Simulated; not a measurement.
# BiF3-type PaPd3

Level of theory: DFT, PBEsol, scalar-relativistic, collinear spin; plane waves to 420 eV with PAW datasets, 8×8×8 k-mesh, Gaussian smearing of 0.05 eV. The datasets are the program's generated set soft_2.

```yaml
crystal:
  lattice:
    - [0.00000, 3.28083, 3.28083]
    - [3.28083, 0.00000, 3.28083]
    - [3.28083, 3.28083, 0.00000]
  atoms:
    - { symbol: Pa, position: [0.00000, 0.00000, 0.00000] }
    - { symbol: Pd, position: [0.50000, 0.50000, 0.50000] }
    - { symbol: Pd, position: [0.25000, 0.25000, 0.25000] }
    - { symbol: Pd, position: [0.75000, 0.75000, 0.75000] }
```

This is a trial structure made by placing the elements on a prototype's sites, so it needn't be the stable form.

Magnetic state: non-magnetic, site spin moments none.

Cell and atoms are those of this level's equilibrium.

The cell has space group Fm-3m (read at 0.01 Å). In it the stress is 0.00, 0.00, 0.00, 0.00, 0.00, 0.00 GPa and the largest force component 0.000 eV/Å. Each change below starts from this cell, without further relaxation. Stress is in GPa, positive in compression, in the order xx, yy, zz, yz, xz, xy; energies are counted from the cell above and are free energies with the smearing's entropy, which match forces and stress in a metal.

Question: One atom was moved along a Cartesian axis, and these forces appeared. Which atom, and about how far?
| atom | Fx (eV/Å) | Fy | Fz |
| --- | --- | --- | --- |
| Pa1 | 0.000 | 0.584 | 0.000 |
| Pd2 | 0.000 | 0.412 | 0.000 |
| Pd3 | 0.000 | -0.857 | 0.000 |
| Pd4 | 0.000 | -0.139 | 0.000 |

Answer: Atom 3 (Pd) is moved by 0.20 Å along y; the energy changes by 83.0 meV per cell.

Question: What stress follows from an engineering strain of 2 % in xy, atoms carried along?

Answer: 0.03, 0.03, 0.09, 0.00, 0.00, -1.18 GPa; the energy changes by 5.2 meV per cell.
```tsv
atom	Fx (eV/Å)	Fy	Fz
Pa1	0.000	0.000	0.000
Pd2	0.000	0.000	0.000
Pd3	0.000	0.000	-0.020
Pd4	0.000	0.000	0.020
```
The change of the stress over the strain gives a clamped-atom stiffness of about 59 GPa for this component.
In a harmonic crystal the energy would rise by V(½Cε² − σ₀ε), with σ₀ the stress of the unstrained cell, = 5.2 meV, which matches.

Scalar-relativistic only: spin–orbit splittings of the heavy atoms' levels are missing. The starting moments died out; a magnetic state reached from other starts isn't excluded.

Timing: 3 timed runs behind this (inputs of 4 atoms) needed 25 to 32 s of wall time each, on 4 threads (processor not recorded). The program was a development build.
